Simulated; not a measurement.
The relaxed structure here is a generated cell of ZnAg: the first start was made by a random draw of sites in a space group, and the end was not matched to a known phase here, so it may be hypothetical.

The end point of a relaxation of ZnAg. Level of theory: PBE (plane waves to 420 eV, PAW, scalar-relativistic).

```cif
data_Ag4Zn4
_chemical_formula_sum 'Ag4 Zn4'
_space_group_name_H-M_alt 'P 1'
_space_group_IT_number 1
_cell_length_a 5.55931
_cell_length_b 5.55931
_cell_length_c 5.55931
_cell_angle_alpha 109.765
_cell_angle_beta 109.765
_cell_angle_gamma 109.765
loop_
_space_group_symop_operation_xyz
  'x, y, z'
loop_
_atom_site_label
_atom_site_type_symbol
_atom_site_fract_x
_atom_site_fract_y
_atom_site_fract_z
_atom_site_occupancy
Ag1 Ag 0.50000 0.50000 0.00000 1
Ag2 Ag 0.00000 0.50000 0.50000 1
Ag3 Ag 0.50000 0.00000 0.50000 1
Ag4 Ag 0.50000 0.50000 0.50000 1
Zn1 Zn 0.00000 0.00000 0.50000 1
Zn2 Zn 0.50000 0.00000 0.00000 1
Zn3 Zn 0.00000 0.50000 0.00000 1
Zn4 Zn 0.00000 0.00000 0.00000 1
```

Problem. Find the space group and the Wyckoff positions (tolerance 0.01 Å).

Solution. Space group R-3m, hexagonal axes (No. 166); a = 9.0948 Å, b = 9.0948 Å, c = 5.4781 Å, α = 90.00°, β = 90.00°, γ = 120.00°

```
atom  site  symmetry       x       y       z
----  ----  --------  ------  ------  ------
Ag      9e      .2/m  0.0000  0.5000  0.0000
Ag      3b       -3m  0.0000  0.0000  0.5000
Zn      9d      .2/m  0.5000  0.5000  0.5000
Zn      3a       -3m  0.0000  0.0000  0.0000
```

Problem. Give the shortest distances between elements (the closest pairs, up to four, under 3.6 Å).

Solution. Ag–Zn 2.74 Å; Ag–Ag 2.78 Å; Zn–Zn 2.78 Å.

```yaml
volume_per_atom: 16.35 Å³
band_gap: no gap (metallic)
Density of states at the Fermi level: about 0.29 states/eV/atom (0.05 eV Fermi–Dirac broadening, 10×10×10 k-mesh)
```

No spin polarisation in the result.

The run could not lose the symmetry of its start: the end is stationary, and may be a saddle point rather than a minimum.

All atoms sit on sites fixed by symmetry, so only the cell could relax.
